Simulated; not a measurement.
Q: A sheet of MoTe2 (bilayer of the distorted octahedral 1T′ phase, not the semiconducting 2H phase; started shifted by a/2, P2/m in the vacuum cell, 12 atoms) is relaxed with the unnamed program at the r²SCAN+D4 level (PAW). What in-plane lattice and thickness result?

A: a = 3.472 Å, b = 6.328 Å; 11.34 Å between the outermost nuclei.

Electronic character: metallic. Work function: 4.68 eV.

The layer was typed in or built on a layer type; whether it exists free-standing was not checked. Symmetry was held in the r²SCAN+D4 relaxation; whether a distortion lowers the energy is not shown. No spin polarisation was allowed. Scalar-relativistic: spin–orbit coupling is off unless named, which matters more the heavier the elements.

Potentials: the later of the program's two PAW sets.
